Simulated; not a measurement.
This cell of SiO2 is off equilibrium: its atoms are displaced from a relaxed Imma structure along an unstable zone-centre phonon mode, at fixed lattice, which lowers the space group to Ima2.

```xyz
12
Lattice="-2.6152 4.7257 4.4406 2.6152 -4.7257 4.4406 2.6152 4.7257 -4.4406" Properties=species:S:1:pos:R:3 pbc="T T T"
Si    -0.0008     0.7835     7.4938
Si     2.6145     3.9422    -3.0533
Si     2.6145    -0.7835     3.0533
Si    -0.0008     5.5092     1.3873
O      2.6350    -2.3629     3.3442
O      0.0198     7.0886     1.0964
O      1.2582     5.0960     2.2975
O      1.2582    -0.3703     2.2975
O      3.8734    -0.3703     2.1431
O     -1.3571     5.0960     2.1431
O      0.0819     0.0000     0.0000
O      0.0819     4.7257     0.0000
```

All values below come from LDA (plane waves to 420 eV, PAW, scalar-relativistic). k mesh 6×6×6 (Γ-centred), fixed occupations. Compression counts positive. SiO2 was relaxed with its symmetry unable to fall. This structure of SiO2 comes from the Materials Project and wasn't matched to a measured cell, so whether it has been observed is unchecked; the measured ambient cells at hand have space group No. 92 or 136 or 152 or 180.

**Question.** Predict the force on every atom, in eV/Å.

**Answer.** 
```
atom      Fx      Fy      Fz
----  ------  ------  ------
Si1   -0.001  -0.057  -0.017
Si2   -0.001   0.057   0.017
Si3   -0.001   0.057  -0.017
Si4   -0.001  -0.057   0.017
O5     0.003   0.000  -0.007
O6     0.003   0.000   0.007
O7    -0.004   0.034   0.006
O8    -0.004  -0.034   0.006
O9    -0.004  -0.034  -0.006
O10   -0.004   0.034  -0.006
O11    0.007   0.000   0.000
O12    0.007   0.000   0.000
```

**Question.** What is the stress tensor (GPa)?

**Answer.** 
```
  -0.58     0.00     0.00
   0.00    -0.15     0.00
   0.00     0.00    -0.51
```
The pressure, a third of the trace, is -0.42 GPa.

(For displaced atoms, the force is minus the slope of the energy, and its curvature is a force constant, which sets phonon frequencies.)
